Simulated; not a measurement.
A run. Input:

Input:
```yaml
crystal:
  lattice:
    - [-1.65, 1.65, 1.65]
    - [1.65, -1.65, 1.65]
    - [1.65, 1.65, -1.65]
  atoms:
    - { symbol: Nb, position: [0.0, 0.0, 0.0] }
kpoints:
  mp_grid: { grid: [14, 14, 14] }
basis: { xc_grid: 2 }
hamiltonian:
  xc: lda
  pseudopotentials: { paw: { folder: ./paw }, kind: paw }
scf:
  occupations: { method: gaussian, width: 0.1 }
relax:
  f_tol: 0.02
  max_steps: 150
  cell: {}
output: { eigenvalues: true }
```

Output (shortened):

```
Pseudopotential: Nb, paw, valence charge 13
Functional definition: SPW92
Crystal: 1 atoms, lattice volume = 17.968 Å³
Basis set: ecut = 420 eV, 369 PW (Γ), exchange–correlation on 40×40×40 points (8 copies of the dense FFT grid, shifted against one another)
Bands: 11, of which v1, the nominal top of the filled ones, is band 7 counted from 1 (6 counted from 0)
Symmetry: 48 space group operations
Space group: Im-3m (ITA 229), of the structure as read, at distance tolerance 2.6e-5 Å
k-points: 104 of 2744
SCF iter   1: F=—  HF=-4443.120970 eV  |F-HF|=—  |Δ(HF+E_count)|=         —  Δρ=8.07e-2  dr2=1.27e0  ethr=3.10e-3  ⟨swp⟩=5.0  Hψ=6184  notcnv=0
preconditioner: auto → none
SCF iter   2: F=—  HF=-4442.614131 eV  |F-HF|=—  |Δ(HF+E_count)|=   5.07e-1  Δρ=2.59e-2  dr2=4.93e-2  ethr=3.10e-3  ⟨swp⟩=2.7  Hψ=3022  notcnv=0  defer=33
SCF iter   3: F=—  HF=-4442.600804 eV  |F-HF|=—  |Δ(HF+E_count)|=   1.33e-2  Δρ=9.31e-3  dr2=5.63e-3  ethr=3.79e-4  ⟨swp⟩=1.0  Hψ=1111  notcnv=0  defer=33
SCF iter   4: F=—  HF=-4442.599483 eV  |F-HF|=—  |Δ(HF+E_count)|=   1.32e-3  Δρ=3.84e-4  dr2=9.67e-6  ethr=4.33e-5  ⟨swp⟩=2.0  Hψ=1657  notcnv=0  defer=33
SCF iter   5: F=—  HF=-4442.599485 eV  |F-HF|=—  |Δ(HF+E_count)|=   1.81e-6  Δρ=1.73e-5  dr2=2.18e-8  ethr=7.69e-10  ⟨swp⟩=5.5  Hψ=6251  notcnv=0
SCF iter   6: F=-4442.599485 eV  HF=-4442.599485 eV  |F-HF|=2.00e-11  |Δ(HF+E_count)|=   7.43e-9  Δρ=1.79e-6  dr2=1.98e-10  ethr=1.68e-10  ⟨swp⟩=2.0  Hψ=3345  notcnv=0
SCF 1 converged in 6 iterations: F = -4442.599485 eV  dr2 = 1.98e-10
relax step   1: F+E_penalty+E_count = -4442.59948486 eV  Δ(F+E_penalty+E_count) = +0.000e0 eV  max|allowed force component| = 0.000e0 eV/Å  Δτ_max = 0.0000 Å  P = -8.226 GPa  Ω = 17.968 Å³  (6 SCF iters, dr2 threshold 1.00e-7 eV, accepted)
Crystal: 1 atoms, lattice volume = 15.467 Å³
Basis set: ecut = 420 eV, 321 PW (Γ), exchange–correlation on 40×40×40 points (8 copies of the dense FFT grid, shifted against one another)
iter 1 solved again at ethr=2.11e-5 eV; its pass at ethr=3.10e-3 eV (dr2=2.74e-3 eV) is discarded
SCF iter   1: F=—  HF=-4442.512441 eV  |F-HF|=—  |Δ(HF+E_count)|=         —  Δρ=6.16e-3  dr2=2.75e-3  ethr=2.11e-5  ⟨swp⟩=1.0  Hψ=8691  notcnv=0
preconditioner: auto → none
SCF iter   2: F=—  HF=-4442.512690 eV  |F-HF|=—  |Δ(HF+E_count)|=   2.49e-4  Δρ=2.36e-3  dr2=2.75e-4  ethr=2.11e-5  ⟨swp⟩=2.2  Hψ=1719  notcnv=0
SCF iter   3: F=—  HF=-4442.512946 eV  |F-HF|=—  |Δ(HF+E_count)|=   2.56e-4  Δρ=5.49e-4  dr2=1.63e-5  ethr=2.12e-6  ⟨swp⟩=1.0  Hψ=1144  notcnv=0
SCF iter   4: F=—  HF=-4442.512958 eV  |F-HF|=—  |Δ(HF+E_count)|=   1.20e-5  Δρ=3.00e-5  dr2=2.86e-8  ethr=7.69e-10  ⟨swp⟩=3.9  Hψ=5741  notcnv=0
SCF iter   5: F=-4442.512958 eV  HF=-4442.512958 eV  |F-HF|=5.25e-10  |Δ(HF+E_count)|=   7.58e-9  Δρ=4.76e-6  dr2=9.39e-10  ethr=2.20e-10  ⟨swp⟩=2.0  Hψ=3741  notcnv=0
SCF 2 converged in 5 iterations: F = -4442.512958 eV  dr2 = 9.39e-10
relax step   2: F+E_penalty+E_count = -4442.51295763 eV  Δ(F+E_penalty+E_count) = +8.653e-2 eV  max|allowed force component| = 0.000e0 eV/Å  Δτ_max = 0.0000 Å  P = +22.943 GPa  Ω = 15.467 Å³  energy of the carried Pulay correction = +1.133e-4 eV  (5 SCF …
Crystal: 1 atoms, lattice volume = 17.233 Å³
iter 1 solved again at ethr=1.67e-5 eV; its pass at ethr=3.10e-3 eV (dr2=2.17e-3 eV) is discarded
SCF iter   1: F=—  HF=-4442.621612 eV  |F-HF|=—  |Δ(HF+E_count)|=         —  Δρ=4.62e-3  dr2=2.03e-3  ethr=1.67e-5  ⟨swp⟩=1.0  Hψ=8722  notcnv=0
preconditioner: auto → none
SCF iter   2: F=—  HF=-4442.621573 eV  |F-HF|=—  |Δ(HF+E_count)|=   3.90e-5  Δρ=1.65e-3  dr2=1.54e-4  ethr=1.56e-5  ⟨swp⟩=2.9  Hψ=1774  notcnv=0
SCF iter   3: F=—  HF=-4442.621714 eV  |F-HF|=—  |Δ(HF+E_count)|=   1.41e-4  Δρ=4.86e-4  dr2=1.41e-5  ethr=1.19e-6  ⟨swp⟩=1.0  Hψ=1144  notcnv=0
SCF iter   4: F=—  HF=-4442.621726 eV  |F-HF|=—  |Δ(HF+E_count)|=   1.22e-5  Δρ=1.68e-5  dr2=1.04e-8  ethr=1.09e-7  ⟨swp⟩=1.1  Hψ=1177  notcnv=0
SCF iter   5: F=—  HF=-4442.621725 eV  |F-HF|=—  |Δ(HF+E_count)|=   8.24e-7  Δρ=3.33e-6  dr2=3.58e-10  ethr=8.03e-11  ⟨swp⟩=2.0  Hψ=1809  notcnv=0
SCF iter   6: F=—  HF=-4442.621725 eV  |F-HF|=—  |Δ(HF+E_count)|=  9.64e-11  Δρ=4.73e-7  dr2=1.01e-11  ethr=2.75e-12  ⟨swp⟩=2.1  Hψ=1649  notcnv=0
SCF iter   7: F=-4442.621725 eV  HF=-4442.621725 eV  |F-HF|=0.00e0  |Δ(HF+E_count)|=  4.55e-12  Δρ=1.88e-8  dr2=9.78e-15  ethr=1.00e-12  ⟨swp⟩=4.2  Hψ=3618  notcnv=0
SCF 3 converged in 7 iterations: F = -4442.621725 eV  dr2 = 9.78e-15
relax step   3: F+E_penalty+E_count = -4442.62172525 eV  Δ(F+E_penalty+E_count) = -2.224e-2 eV  max|allowed force component| = 0.000e0 eV/Å  Δτ_max = 0.0000 Å  P = -1.214 GPa  Ω = 17.233 Å³  energy of the carried Pulay correction = +3.162e-5 eV  (7 SCF iters, accepted)
Crystal: 1 atoms, lattice volume = 17.112 Å³
iter 1 solved again at ethr=5.03e-8 eV; its pass at ethr=3.10e-3 eV (dr2=6.54e-6 eV) is discarded
SCF iter   1: F=—  HF=-4442.622159 eV  |F-HF|=—  |Δ(HF+E_count)|=         —  Δρ=2.90e-4  dr2=6.82e-6  ethr=5.03e-8  ⟨swp⟩=2.0  Hψ=7803  notcnv=0
preconditioner: auto → none
SCF iter   2: F=—  HF=-4442.622159 eV  |F-HF|=—  |Δ(HF+E_count)|=   2.01e-7  Δρ=1.13e-4  dr2=7.28e-7  ethr=5.03e-8  ⟨swp⟩=3.0  Hψ=1784  notcnv=0
SCF iter   3: F=-4442.622160 eV  HF=-4442.622160 eV  |F-HF|=2.24e-8  |Δ(HF+E_count)|=   5.01e-7  Δρ=2.85e-5  dr2=5.06e-8  ethr=7.69e-10  ⟨swp⟩=4.7  Hψ=4090  notcnv=0
SCF 4 converged in 3 iterations: F = -4442.622160 eV  dr2 = 5.06e-8
relax step   4: F+E_penalty+E_count = -4442.62215989 eV  Δ(F+E_penalty+E_count) = -4.346e-4 eV  max|allowed force component| = 0.000e0 eV/Å  Δτ_max = 0.0000 Å  P = +0.086 GPa  Ω = 17.112 Å³  energy of the carried Pulay correction = +3.696e-5 eV  (3 SCF iters, …
Crystal: 1 atoms, lattice volume = 17.120 Å³
iter 1 solved again at ethr=5.59e-11 eV; its pass at ethr=3.10e-3 eV (dr2=7.26e-9 eV) is discarded
SCF iter   1: F=—  HF=-4442.622162 eV  |F-HF|=—  |Δ(HF+E_count)|=         —  Δρ=1.10e-5  dr2=5.43e-9  ethr=5.59e-11  ⟨swp⟩=3.2  Hψ=8430  notcnv=0
preconditioner: auto → none
SCF iter   2: F=-4442.622162 eV  HF=-4442.622162 eV  |F-HF|=1.55e-9  |Δ(HF+E_count)|=   4.43e-9  Δρ=5.73e-6  dr2=1.48e-9  ethr=4.18e-11  ⟨swp⟩=3.0  Hψ=2920  notcnv=0
SCF 5 converged in 2 iterations: F = -4442.622162 eV  dr2 = 1.48e-9
relax step   5: F+E_penalty+E_count = -4442.62216170 eV  Δ(F+E_penalty+E_count) = -1.807e-6 eV  max|allowed force component| = 0.000e0 eV/Å  Δτ_max = 0.0000 Å  P =  0.000 GPa  Ω = 17.120 Å³  energy of the carried Pulay correction = +3.661e-5 eV  (2 SCF iters, …
Crystal: 1 atoms, lattice volume = 17.120 Å³
iter 1 solved again at ethr=2.13e-8 eV; its pass at ethr=3.10e-3 eV (dr2=2.77e-6 eV) is discarded
SCF iter   1: F=—  HF=-4442.622133 eV  |F-HF|=—  |Δ(HF+E_count)|=         —  Δρ=1.76e-5  dr2=5.04e-9  ethr=2.13e-8  ⟨swp⟩=3.0  Hψ=9867  notcnv=0
preconditioner: auto → none
SCF iter   2: F=—  HF=-4442.622133 eV  |F-HF|=—  |Δ(HF+E_count)|=   2.75e-7  Δρ=8.67e-6  dr2=1.20e-9  ethr=3.88e-11  ⟨swp⟩=1.6  Hψ=1299  notcnv=0
SCF iter   3: F=-4442.622133 eV  HF=-4442.622133 eV  |F-HF|=1.82e-12  |Δ(HF+E_count)|=   1.66e-9  Δρ=1.43e-7  dr2=9.08e-13  ethr=1.00e-12  ⟨swp⟩=4.4  Hψ=4719  notcnv=0
SCF 6 converged in 3 iterations: F = -4442.622133 eV  dr2 = 9.08e-13
relax step   6: F+E_penalty+E_count = -4442.62213346 eV  Δ(F+E_penalty+E_count) = +2.824e-5 eV  max|allowed force component| = 0.000e0 eV/Å  Δτ_max = 0.0000 Å  P = -0.003 GPa  Ω = 17.120 Å³  stress off target by 3.26e-3 GPa  SCF on the basis re-selected at …
basis re-selected at this cell: Δ(F+E_penalty+E_count) = +2.824e-5 eV, ΔP = -0.003 GPa vs the last step
SCF converged after 3 iterations
Stability not checked: this state was not tested for a lower state beside it, because too few of the mixer's solves of this state at the end of the SCF gave a …
Free energy (F): -4442.622133 eV
Harris-Foulkes:  -4442.622133 eV  (|F-HF|=1.82e-12)
Internal energy: -4442.614752 eV  (E = F + TS)
E sigma→0 (E₀):  -4442.618443 eV
Entropy (-TS):   -0.007382 eV (-7.382 meV/atom)
Fermi energy:    18.613518 eV
--- Per-component energies (eV) ---
  E_band       = -55.902050
  E_kinetic    = 375.855331
  E_local      = -622.271645  (includes V_loc(G=0)·N_el)
  E_nonlocal   = 99.778229
  E_hartree    = 206.769087
  E_xc         = -165.480086
  E_vxc        = -201.360838  (∫ρ·V_xc dr)
  E_paw        = -2974.021965  (= ΣΔE_a)
  E_vpaw       = -121.441321  (= ΣTr[D̂ρ^β])
  E_aug_tail   = 0.000040  (compensation charges beyond the density's cutoff)
  E_ewald      = -1363.669437
  E_core_change = 0.425694  (= ΣΔE_core)
  E_smearing   = -0.007382  (= −TS)
  E_closure    =  0.000000  (closes the sum)
  Σ components = -4442.622133   (vs F -4442.622133, Δ=0.00e0)
  [band-id]    e_kinetic+e_local+e_nonlocal+2·e_hartree+e_vxc+e_vpaw+e_augmentation_tail = -55.902029   (vs E_band -55.902050, Δ=2.09e-5)
--- Forces (eV/Å), atoms counted from 1 ---
  atom   1  Nb     0.00000000     0.00000000     0.00000000
  max |Σ_I F_I| component: 0.0 eV/Å
--- Stress (GPa, compression-positive) ---
       -0.003256       0.000000       0.000000
        0.000000      -0.003256       0.000000
        0.000000       0.000000      -0.003256
  P = ⅓ Tr σ = -0.0033 GPa (-0.033 kbar)
--- Band table (eV; the first three rows and the last of 104) ---
  k-point 0: bands = ["-35.5699", "-10.8009", "-10.8009", "-10.8009", "12.5854", "18.9100", "18.9100", "18.9100", "21.9856", "21.9856", "32.8850"]
  k-point 1: bands = ["-35.5552", "-10.8873", "-10.8268", "-10.8017", "12.8088", "18.7708", "18.8764", "19.1266", "21.7718", "21.9855", "33.0718"]
  k-point 2: bands = ["-35.5137", "-11.1248", "-10.8989", "-10.8041", "13.4220", "18.4062", "18.7223", "19.7627", "21.4207", "22.0037", "33.4687"]
  k-point 103: bands = ["-35.0527", "-11.8900", "-11.8900", "-11.8900", "14.5472", "14.5472", "24.5642", "24.5642", "24.5642", "28.0856", "28.0856"]
--- Relaxed structure (5 steps of the walk, 4 accepted, 1 SCFs on fresh bases) ---
  F+E_penalty+E_count = -4442.62213346 eV   max|allowed force component| = 0.000e0 eV/Å   (the final SCF, on the basis selected at the relaxed cell)
  cell:  # Å, volume = 17.1198 Å³
    - [-1.6236010429356424, 1.6236010429356424, 1.6236010429356424]
    - [1.6236010429356424, -1.6236010429356424, 1.6236010429356424]
    - [1.6236010429356424, 1.6236010429356424, -1.6236010429356424]
  atoms:
    - { symbol: Nb, position: [0.0, 0.0, 0.0] }
```

Cost: around 7 core-seconds (rough) on shared cores.

Symmetry was held in the LDA relaxation. The run is not spin-polarised. Spin–orbit coupling is left out wherever it is not named.

Potentials: the earlier of the program's two PAW sets. The files were generated under PBE; for other functionals the program regenerates the frozen cores, and for LDA and PBEsol the local potential too.

The program is a plane-wave DFT code.
